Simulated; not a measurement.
According to plane-wave PAW LDA, TlI in the CsCl type structure (Pm-3m) relaxes to a = 4.063 Å. Tl has 8 nearest neighbours from 3.52 Å (cubic); I has 8 nearest neighbours from 3.52 Å (cubic). Against the elements it lies at -0.54 eV/atom, with no fitted shifts.

It is gapped at this level: 1.09 eV (indirect). The valence maximum lies on the Γ–R line, 35 % of the way from Γ and the conduction minimum at R. The hole mass is 0.20, 1.3, 1.3 mₑ (principal values).

An equation-of-state fit gives a bulk modulus of 28.2 GPa.

The workflow started from a Materials Project entry (that database holds measured and hypothetical structures alike); the Crystallography Open Database files this formula in space group No. 221, but the cells were not matched. Whether it is the stable phase at ambient conditions was not checked. The LDA relaxation kept the symmetry of its start; its stability against distortions is not shown here. The references are the lowest solids computed at this level, not always the standard phases. Scalar-relativistic: spin–orbit coupling is off unless named, which matters more the heavier the elements.

Potentials: the later of the program's two PAW sets.
